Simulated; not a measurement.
According to the unnamed program at the PBEsol level (PAW), AlN in the tetragonal phase (P4_2/mnm; Al on 4g, N on 4f) relaxes to a = 5.294 Å, c = 3.109 Å. Against the elements it lies at -1.42 eV/atom, with no fitted shifts.

It is gapped at this level: 3.75 eV (smallest direct gap 3.76 eV). The valence maximum lies on the M–Γ line, 88 % of the way from M and the conduction minimum at Γ. HSE06 on the same cell gives 5.15 eV. The electron mass is 0.32, 0.32, 0.34 mₑ (principal values). The hole mass is 0.46, 1.5, 3.6 mₑ (principal values).

An equation-of-state fit gives a bulk modulus of 186 GPa. The relaxed-ion elastic constants in GPa are C11 = 261, C12 = 145, C13 = 128, C33 = 399, C44 = 99.8, C66 = 128. The elastic constants imply a Debye temperature near 831 K. Perturbation theory gives ε∞ = 4.47 (xx = yy), 4.35 (zz). Letting the ions move raises it to ε0 = 8.83 (xx = yy), 7.31 (zz). Born charges are Al +2.55, N -2.55 e. The phonon dispersion is stable (no imaginary branch). Without the LO–TO term the highest mode at Γ lies at 804 cm⁻¹.

The start of the workflow was typed in or built on a structure type; neither database checked (COD, Materials Project) lists it. It is not the phase usual at ambient conditions (space group No. 186, 216). Symmetry was held in the PBEsol relaxation. The references are the lowest solids computed at this level, not always the standard phases (solids in place of the gases).

Potentials: the earlier of the program's two PAW sets. The files were generated under PBE; for other functionals the program regenerates the frozen cores, and for LDA and PBEsol the local potential too.
